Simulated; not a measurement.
ZnSe (rock salt, high-pressure phase)

```
CELL_PARAMETERS angstrom
      0.00000     2.63524     2.63524
      2.63524     0.00000     2.63524
      2.63524     2.63524     0.00000
ATOMIC_POSITIONS crystal
  Zn 0.00000 0.00000 0.00000
  Se 0.50000 0.50000 0.50000
```

The slice is a {100} plane (indices of the conventional cell) through the point (0.500, 0.500, 0.500) (fractional), spanned by u = [100] and v = [0 1 -1] in vectors of this cell: u (3.73 Å) and v (3.73 Å, at 90° to u). It covers one period; positions are fractions (u, v).

The numbers are results of PBEsol (plane waves to 420 eV, PAW, scalar-relativistic), not measurements. k mesh 15×15×15. These are valence fields of a PAW run, semicore shells included where kept as valence: close to a nucleus they are smooth pseudo fields. The relaxation of ZnSe began in Pnma and ended in this group. Rock salt is a high-pressure phase of ZnSe, relaxed here at zero pressure; the measured ambient cells at hand have space group No. 186 or 216. ZnSe was relaxed with its symmetry unable to fall.

What is the ELF at the density minimum of the shortest Zn–Se line in this plane (2.64 Å)?

0.3.

What is the valence density on the shortest Zn–Se line in this plane (2.64 Å), at its minimum between the atoms?

0.30 e/Å³.

Predict the map of the electrostatic potential energy of an electron, from the cell's mean on the slice.


```
|xxxxxxx:*%@@@@@%*:xxxxxx|
|xxxxxxx-*%%@@@%%*-xxxxxx|
|xxxxxx =*#%%%%%#*= xxxxx|
|xxxxxx:+*********+:xxxxx|
|xxxxx.=+++=====+++=.xxxx|
|xxx :=+==:xxxxx:==+=: xx|
|.:-=++=-xxxxxxxxx-=++=-:|
|*****+=xxxxxxxxxxx=+****|
|%%%#*+:xxxxxxxxxxx:+*#%%|
|@@%%*=xxxxxxxxxxxxx=*%%@|
|@@@%*=xxxxxxxxxxxxx=*%@@|
|@@@%*=xxxxxxxxxxxxx=*%@@|
|@@@%*=xxxxxxxxxxxxx=*%@@|
|@@%%*=xxxxxxxxxxxxx=*%%@|
|%%%#*+:xxxxxxxxxxx:+*#%%|
|*****+=xxxxxxxxxxx=+****|
|.:-=++=-xxxxxxxxx-=++=-:|
|xxx :=+==:xxxxx:==+=: xx|
|xxxxx.=+++=====+++=.xxxx|
|xxxxxx:+*********+:xxxxx|
|xxxxxx =*#%%%%%#*= xxxxx|
|xxxxxxx-*%%@@@%%*-xxxxxx|
|xxxxxxx:*%@@@@@%*:xxxxxx|
|xxxxxxx.*%@@@@@%*.xxxxxx|
```
Scale: ten equal steps from -2.00 (start of ' ') to 6.98 (end of '@'), in the order ' .:-=+*#%@'. Values: electrostatic potential energy of an electron, from the cell's mean, in eV. The map has 24 points along u (one character each, u = 0 at the left) and 24 along v (v = 0 in the bottom row). Points within 1 Å of a nucleus are blanked (x), as the pseudised field means little there. Values under -2 eV are set to -2. The zero, the cell's mean, hangs on the PAW cores.
